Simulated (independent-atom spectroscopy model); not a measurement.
Simulated ion backscattering from a thin film (Rutherford cross sections with L'Ecuyer screening, mean atomic weights, no energy loss or resonances); ideal resolution, and atoms about as light as the ion give no peak. Conditions: 2 MeV ⁴He ions, scattering angle 160°.

Question: Which composition gives this spectrum?

```tsv
energy (keV)	relative intensity
1679	12.6
1847	100.0
```

In this model the signal per atom, relative to the largest, is 0.252 for the peak at 1679, 1.00 for the peak at 1847.

A. Y₇Pt₃
B. Y₅Pt₃
C. YPt₂
D. Y₃Pt

Answer: C. Assignments: 1679 Y, 1847 Pt. Intensity over signal per atom gives Y 12.6/0.252 ≈ 50, Pt 100.0/1.00 ≈ 100, in the ratio 1 : 2.
